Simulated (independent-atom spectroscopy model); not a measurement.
Model calculation of the specular X-ray reflectivity by Parratt recursion with Névot-Croce roughness and Henke factors; no beam divergence or background; θ is the grazing angle of incidence, not 2θ. Photon energy 8047.8 eV (λ = 1.5406 Å).

Question: A film of TiSi₂ lies on Si (density 2.33 g/cm³, roughness 0.92 nm). What thickness, density and surface roughness give this curve?

```
θ (°)  log₁₀ R
 0.07    -0.01
 0.09    -0.02
 0.11    -0.02
 0.13    -0.02
 0.15    -0.03
 0.17    -0.04
 0.19    -0.04
 0.21    -0.06
 0.23    -0.07
 0.25    -0.12
 0.27    -0.31
 0.29    -0.85
 0.31    -0.84
 0.33    -1.35
 0.35    -1.39
 0.37    -1.33
 0.39    -1.65
 0.41    -1.99
 0.43    -1.80
 0.45    -1.79
 0.47    -2.07
 0.49    -2.39
 0.51    -2.24
 0.53    -2.15
 0.55    -2.32
 0.57    -2.66
 0.59    -2.68
 0.61    -2.51
 0.63    -2.53
 0.65    -2.77
 0.67    -3.03
 0.69    -2.91
 0.71    -2.80
 0.73    -2.88
 0.75    -3.14
 0.77    -3.29
 0.79    -3.15
 0.81    -3.07
 0.83    -3.18
 0.85    -3.43
```

Answer: The curve was made with thickness 43.1 nm, density 3.45 g/cm³ and roughness 0.49 nm. In a fit the fringe spacing fixes the thickness, the fringe contrast, and the critical angle where the film's is the higher one, the density, and the decay at high angle the roughness. Three successive clear minima on this grid, from 0.59° to 0.77°, give λ/(2Δsin θ) ≈ 49 nm without a refraction correction.
